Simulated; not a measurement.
GaN:
```
GaN
1.0
    0.00000     2.13408     2.13408
    2.13408     0.00000     2.13408
    2.13408     2.13408     0.00000
Ga N
1 1
Direct
  0.00000   0.00000   0.00000
  0.50000   0.50000   0.50000
```

Relaxed with PBE. Special points in fractions of this cell's reciprocal vectors: Γ (0.000, 0.000, 0.000); X (0.500, 0.000, 0.500); U (0.625, 0.250, 0.625); K (0.375, 0.375, 0.750); L (0.500, 0.500, 0.500); W (0.500, 0.250, 0.750).

Problem. List the band energies nearest the valence-band maximum at these points for PBE (plane waves, PAW).

Solution. In eV from the valence-band maximum; about four levels below and three above (degenerate sets whole), none deeper than 8.9 eV; … stands for higher levels left out; points with the same levels are listed once.

```json
[
 {"k": "Γ", "below": "-0.49 -0.49 -0.49", "above": "1.89 …"},
 {"k": "X", "below": "-6.90 -2.94 -2.94", "above": "0.41 7.77 …"},
 {"k": "U", "below": "-5.97 -5.63 -2.06", "above": "3.00 8.79 …"},
 {"k": "L", "below": "-8.11 -0.18 -0.18", "above": "4.56 …"},
 {"k": "W", "below": "-5.18 -5.18 -4.56", "above": "4.88 9.61 …"}
]
```

Space group Fm-3m (rock salt). This is a known high-pressure phase of the composition, computed here at zero pressure and temperature. The PBE relaxation kept the symmetry of its start; phonons on a q-mesh show no instability. Scalar-relativistic: spin–orbit coupling is off unless named, which matters more the heavier the elements.

Potentials: the later of the program's two PAW sets.
